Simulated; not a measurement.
MnN4Si2 as a free-standing sheet: computed properties

MnN$_{4}$Si$_{2}$:
```xyz
14
Lattice="2.9131 0.0000 0.0000 0.0000 5.0239 0.0000 0.0000 0.0000 40.0000" Properties=species:S:1:pos:R:3 pbc="T T F"
N      1.4565     0.8531    23.3200
Si     0.0000     1.6881    22.8045
N      0.0000     1.6777    21.0580
Mn     0.0000     0.0000    20.0000
N      1.4565     0.8342    18.9420
Si     1.4565     0.8239    17.1955
N      0.0000     1.6589    16.6800
N      0.0000     3.3650    23.3200
Si     1.4565     4.2000    22.8045
N      1.4565     4.1897    21.0580
Mn     1.4565     2.5119    20.0000
N      0.0000     3.3461    18.9420
Si     0.0000     3.3358    17.1955
N      1.4565     4.1708    16.6800
```
The run is spin-polarised; directions of the spins, atom by atom: 0 0 0 ↑ 0 0 0 0 0 0 ↓ 0 0 0.
The layer is periodic in x and y and isolated along z.

Method: DFT-PBE with PAW potentials. Lattice and atoms are relaxed at this level; other levels are named.

Structure:

```yaml
In-plane lattice: a = 2.913 Å, b = 5.024 Å
distance_between_the_outermost_nuclei: 6.64 Å
```

Electronic structure:

```yaml
band_gap: 0.75 eV (indirect)
valence_band_maximum: off the standard path, at k = (0.172, 0.219, 0.000)
conduction_band_minimum: at Y
Ionisation potential (Kohn–Sham): 5.90 eV
Electron affinity (Kohn–Sham): 5.15 eV
Electron effective mass, in the valley at Y: 0.22 along x, 17 along y (mₑ)
Hole effective mass, in the valley off the standard path, at k = (0.172, 0.219, 0.000): 1.5 along x, 1.1 along y (mₑ)
```

Magnetism:

```yaml
magnetic_order: antiferromagnetic
net_moment: 0.00 μB per atom
```

Space group C2/m (MA2Z4 (octahedral core, outer Z over the far inner Z)-type). The layer was typed in or built on a layer type; whether it exists free-standing was not checked. Symmetry was held in the PBE relaxation, as lowered by the spin order; whether a distortion lowers the energy is not shown. Spin order of the final state: antiferromagnetic, chosen from 3 collinear starts compared on coarse meshes (ties went to the first, and starts can fall back to one state), not a proven ground state. No Hubbard U is applied. Point labels and valley counts follow the cell and symmetry of the run, lower than the named group.

Potentials: the later of the program's two PAW sets.
